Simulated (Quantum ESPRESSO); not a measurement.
```cif
data_Mo2S2Se2
_chemical_formula_sum 'S2 Se2 Mo2'
_space_group_name_H-M_alt 'P 1'
_space_group_IT_number 1
_cell_length_a 3.22006
_cell_length_b 3.22006
_cell_length_c 12.46670
_cell_angle_alpha 90.000
_cell_angle_beta 90.000
_cell_angle_gamma 120.000
loop_
_space_group_symop_operation_xyz
  'x, y, z'
loop_
_atom_site_label
_atom_site_type_symbol
_atom_site_fract_x
_atom_site_fract_y
_atom_site_fract_z
_atom_site_occupancy
S1 S 0.33333 0.66667 0.38606 1
S2 S 0.66667 0.33333 0.61394 1
Se1 Se 0.66667 0.33333 0.87333 1
Se2 Se 0.33333 0.66667 0.12667 1
Mo1 Mo 0.00000 0.00000 0.26354 1
Mo2 Mo 0.00000 0.00000 0.73646 1
```

Cell and atoms were relaxed with PBE+D3(BJ) from Materials Project entry mp-1221404, within its symmetry.

What does PBE (stringent potentials; pw.x of Quantum ESPRESSO, ONCV potentials, scalar-relativistic) give for the electronic structure near the Fermi level?

The PBE gap is indirect, 0.55 eV, from Γ to 43 % of the way from K to Γ; the smallest direct gap is 1.61 eV. Spin-orbit splittings are left out.

The structure is a Materials Project entry; no match was found in the copy of COD used, and its stability was not checked.
